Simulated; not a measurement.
Sb in space group I-43m (No. 217; Sb on 8c) under volume change, r²SCAN+D4 (plane waves, PAW), atoms relaxed at each volume in a fixed cubic cell.

| V (Å³/atom) | E − E(relaxed) (meV/atom) | P (GPa) | gap on the k-mesh (eV) |
|---|---|---|---|
| 38.241 | 10.7 | 1.03 | 0.83 |
| 39.502 | 4.4 | 0.60 | 0.99 |
| 40.763 | 1.0 | 0.30 | 1.15 |
| 42.023 | 0.0 | 0.00 | 1.29 |
| 43.284 | ___ | ___ | ___ |
| 44.545 | 3.2 | -0.38 | 1.54 |
| 45.805 | ___ | ___ | ___ |

Problem. What belongs in the gaps?

Solution. 
- 45.805, E − E(relaxed) (meV/atom): 6.6
- 45.805, P (GPa): -0.52
- 45.805, gap on the k-mesh (eV): 1.66
- 43.284, E − E(relaxed) (meV/atom): 0.9
- 43.284, P (GPa): -0.18
- 43.284, gap on the k-mesh (eV): 1.43

Problem. What does a third-order Birch–Murnaghan fit give for V₀, B₀ and B′?

Solution. V₀ = 42.14 Å³/atom, B₀ = 7.9 GPa, B′ = 5.9.

Problem. How does the gap respond to pressure near equilibrium?

Solution. dE_g/d ln V ≈ 4.6 eV, so dE_g/dP = −(dE_g/d ln V)/B₀ ≈ -580 meV/GPa (for the gap sampled on this mesh).

The start of the workflow was typed in or built on a structure type; neither database checked (COD, Materials Project) lists it. It is not the phase usual at ambient conditions (space group No. 166). Symmetry was held in the r²SCAN+D4 relaxation; whether a distortion lowers the energy is not shown. The volume moved by 16 % from the start of the relaxation. Spin–orbit coupling is left out wherever it is not named.

Potentials: the later of the program's two PAW sets.
